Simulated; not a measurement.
Formation energies at 0 K from DFT-PBE with PAW potentials, against the elements in the same set-up, with no fitted corrections:

```
phase                                         ΔH_f (eV/atom)
--------------------------------------------  --------------
BePd, CsCl type                                       -0.579
BePd2, MoSi2 or CaC2 type                             -0.497
Be5Pd, F-43m (Be on 4c, Be on 16e, Pd on 4a)          -0.313
```

Task: Is Be5Pd, F-43m (Be on 4c, Be on 16e, Pd on 4a) stable against these phases and the elements?

Result: The lowest competing mixture is 0.67 Be + 0.33 BePd (fractions of atoms) at -0.193 eV/atom, so it lies 120 meV/atom below it and is stable within this set. The full set behind this holds at least three quarters of the ordered compounds of these elements in the selection from the Crystallography Open Database that was checked; others could change the result.

Standing as an ambient phase not checked: Be5Pd, F-43m (Be on 4c, Be on 16e, Pd on 4a); BePd, CsCl type; BePd2, MoSi2 or CaC2 type. Perhaps ordered models of mixed-site phases: Be5Pd, F-43m (Be on 4c, Be on 16e, Pd on 4a). All cells were relaxed under the symmetry of their starts (and spin orders); stability against distortions was not tested throughout. Rows with no word on spin ran without spin polarisation. Spin–orbit coupling is left out wherever it is not named.

Potentials: the later of the program's two PAW sets.

Formation energies count from the lowest solids of the elements computed at the same level, not from gases.
